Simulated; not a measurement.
GaN:
```cif
data_GaN
_chemical_formula_sum 'Ga1 N1'
_space_group_name_H-M_alt 'P 1'
_space_group_IT_number 1
_cell_length_a 2.97694
_cell_length_b 2.97694
_cell_length_c 2.97694
_cell_angle_alpha 60.000
_cell_angle_beta 60.000
_cell_angle_gamma 60.000
loop_
_space_group_symop_operation_xyz
  'x, y, z'
loop_
_atom_site_label
_atom_site_type_symbol
_atom_site_fract_x
_atom_site_fract_y
_atom_site_fract_z
_atom_site_occupancy
Ga1 Ga 0.00000 0.00000 0.00000 1
N1 N 0.50000 0.50000 0.50000 1
```

This is the HSE06-relaxed structure.

Problem. All from DFT-HSE06 with PAW potentials, unless another level is named. Predict the smallest direct gap on the standard path.

Solution. 4.22 eV.

Problem. Predict the gap with spin–orbit coupling.

Solution. 1.94 eV (at the special points and the edges found without it).

Problem. Predict the valence-band maximum.

Solution. on the K–Γ line, 53 % of the way from K.

Space group Fm-3m (rock salt). This is a known high-pressure phase of the composition, computed here at zero pressure and temperature. The HSE06 relaxation kept the symmetry of its start; whether a distortion lowers the energy is not shown. The hybrid was solved on a coarse mesh, the path and, where they were found, the r²SCAN edge points; its band edges are the extreme levels among these. Scalar-relativistic: spin–orbit coupling is off unless named, which matters more the heavier the elements.

Potentials: the earlier of the program's two PAW sets. The files were generated under PBE; for other functionals the program regenerates the frozen cores, and for LDA and PBEsol the local potential too.
